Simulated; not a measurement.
Cells of Ge(SbTe2)2 relaxed with PBE-D3(BJ) (plane waves to 420 eV, PAW, scalar-relativistic), each with a space-group label. One label is wrong.

**A**, labelled R-3m (No. 166)
```
CELL_PARAMETERS angstrom
      2.12400     1.22629    13.39735
     -2.12400     1.22629    13.39735
      0.00000    -2.45258    13.39735
ATOMIC_POSITIONS crystal
  Ge 0.00000 0.00000 0.00000
  Sb 0.42437 0.42437 0.42437
  Sb 0.57563 0.57563 0.57563
  Te 0.13386 0.13386 0.13386
  Te 0.86614 0.86614 0.86614
  Te 0.29186 0.29186 0.29186
  Te 0.70814 0.70814 0.70814
```

**B**, labelled P-3m1 (No. 164)
```xyz
7
Lattice="4.2189 0.0000 0.0000 -2.1095 3.6537 0.0000 0.0000 0.0000 14.5604" Properties=species:S:1:pos:R:3 pbc="T T T"
Te     0.0000     0.0000     1.8655
Sb     0.0000     2.4358     3.5939
Te     2.1095     1.2179     5.6003
Ge     0.0000     0.0000     7.2802
Te     0.0000     2.4358     8.9601
Sb     2.1095     1.2179    10.9665
Te     0.0000     0.0000    12.6949
```

**C**, labelled P6₃mc (No. 186)
```xyz
7
Lattice="2.1277 1.2284 13.6376 -2.1277 1.2284 13.6376 0.0000 -2.4568 13.6376" Properties=species:S:1:pos:R:3 pbc="T T T"
Ge     0.0000     0.0000    17.6450
Sb     0.0000     0.0000    23.3987
Sb     0.0000     0.0000     0.0674
Te     0.0000     0.0000     5.4458
Te     0.0000     0.0000    35.3317
Te     0.0000     0.0000    11.7755
Te     0.0000     0.0000    29.0766
```

Task: Which label is wrong, and what should it be (tolerance 0.01 Å)?

Result: C: its symmetry is R3m, hexagonal axes (No. 160), hR7; a = b = 4.2554 Å, c = 40.9129 Å, α = β = 90.00°, γ = 120.00°.

Each run could gain symmetry but not lose that of its start, so entries can be saddle points. A has the structure type known for this composition (R-3m), here with Ge and Sb on separate sites, which the real crystal mixes. C is a database cell with Ge and Sb ordered differently. B is a hypothetical restacking of A's layers.

No spin polarisation in the result.
